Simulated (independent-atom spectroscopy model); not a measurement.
Simulated ion backscattering from a thin film (Rutherford cross sections with L'Ecuyer screening, mean atomic weights, no energy loss or resonances); ideal resolution, and atoms about as light as the ion give no peak. Conditions: 2 MeV ⁴He ions, scattering angle 120°.

**Question.** Which composition gives this spectrum?

| energy (keV) | relative intensity |
| --- | --- |
| 269 | 0.76 |
| 1372 | 9.8 |
| 1812 | 100.0 |

In this model the signal per atom, relative to the largest, is 0.00217 for the peak at 269, 0.0975 for the peak at 1372, 1.00 for the peak at 1812.

A. LiSbS
B. Li₅SbS₄
C. Li₄SbS₄
D. Li₇Sb₂S₂

**Answer.** D. Assignments: 269 Li, 1372 S, 1812 Sb. Intensity over signal per atom gives Li 0.76/0.00217 ≈ 350, S 9.8/0.0975 ≈ 100, Sb 100.0/1.00 ≈ 100, in the ratio 7 : 2 : 2.
